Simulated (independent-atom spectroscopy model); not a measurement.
Calculated: angle-resolved photoelectron peak ratio of a uniform film on a substrate, with effective attenuation lengths from TPP-2M inelastic mean free paths (nominal band gaps) corrected for elastic scattering by the single-scattering albedo, Dirac-Hartree-Slater cross sections, magic-angle geometry in the dipole approximation. Angles are from the surface normal. Film B₄C (2.29 g/cm³) on GaN (6.15 g/cm³), photon energy 9251.7 eV, peaks B 1s (film) and Ga 2s (substrate).

Attenuation lengths: 15.4 nm for the film peak in the film, 13.8 nm for the substrate peak in the film and 9.61 nm in the substrate.

**Question.** The model is R = R∞·[1 − exp(−d/(L_f cos θ))]/exp(−d/(L_s cos θ)), with L_f and L_s the lengths of the film and substrate peaks in the film, and R∞ = 0.03683 the ratio of the two bulk signals. How thick is the film?

| emission angle (°) | film/substrate ratio |
| --- | --- |
| 0 | 0.00353 |
| 10 | 0.00359 |
| 20 | 0.00378 |
| 30 | 0.00412 |
| 40 | 0.00470 |
| 45 | 0.00512 |
| 50 | 0.00568 |
| 55 | 0.00643 |

**Answer.** d = 1.4 nm. At normal emission 1 − exp(−d/L_f) = 0.0867 and exp(−d/L_s) = 0.903, which gives R ≈ 0.00353.
